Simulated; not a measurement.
LaInHO2:
```yaml
crystal:
  lattice:
    - [4.35097, 0.00000, 0.00000]
    - [0.00000, 4.35097, 0.00000]
    - [0.00000, 0.00000, 3.65906]
  atoms:
    - { symbol: La, position: [0.50000, 0.50000, 0.50000] }
    - { symbol: In, position: [0.00000, 0.00000, 0.00000] }
    - { symbol: O, position: [0.50000, 0.00000, 0.00000] }
    - { symbol: O, position: [0.00000, 0.50000, 0.00000] }
    - { symbol: H, position: [0.00000, 0.00000, 0.50000] }
```

Relaxed with r²SCAN. Special points in fractions of this cell's reciprocal vectors: Γ (0.000, 0.000, 0.000); X (0.000, 0.500, 0.000); M (0.500, 0.500, 0.000); Z (0.000, 0.000, 0.500); R (0.000, 0.500, 0.500); A (0.500, 0.500, 0.500).

**Question.** List the band energies nearest the Fermi level at these points for the unnamed program at the r²SCAN with spin–orbit coupling level (PAW).

**Answer.** In eV from the Fermi level; about four levels below and three above (degenerate sets whole), none deeper than 8.9 eV; points with the same levels are listed once.

```json
[
 {"k": "Γ", "below": "-4.77 -4.77 -0.87 -0.87", "above": "0.61 0.61 0.66 0.66"},
 {"k": "X", "below": "-3.47 -3.47 -0.81 -0.81", "above": "0.66 0.66 0.74 0.74"},
 {"k": "M", "below": "-3.84 -3.84 -3.23 -3.23", "above": "0.58 0.58 0.59 0.59"},
 {"k": "Z", "below": "-4.43 -4.43 -2.09 -2.09", "above": "0.56 0.56 0.71 0.71"},
 {"k": "R", "below": "-5.16 -5.16 -4.71 -4.71", "above": "0.47 0.47 0.67 0.67"},
 {"k": "A", "below": "-4.45 -4.45 -3.79 -3.79", "above": "0.70 0.70 0.75 0.75"}
]
```

Space group P4/mmm. The start of the workflow was typed in or built on a structure type; neither database checked (COD, Materials Project) lists it. Whether it is the stable phase at ambient conditions was not checked. The cell was relaxed with r²SCAN under the symmetry of its start; whether a distortion lowers the energy is not shown. With an odd number of electrons in the cell and no spin polarisation, the count alone makes it a metal.

Potentials: the earlier of the program's two PAW sets. The files were generated under PBE; for other functionals the program regenerates the frozen cores, and for LDA and PBEsol the local potential too.
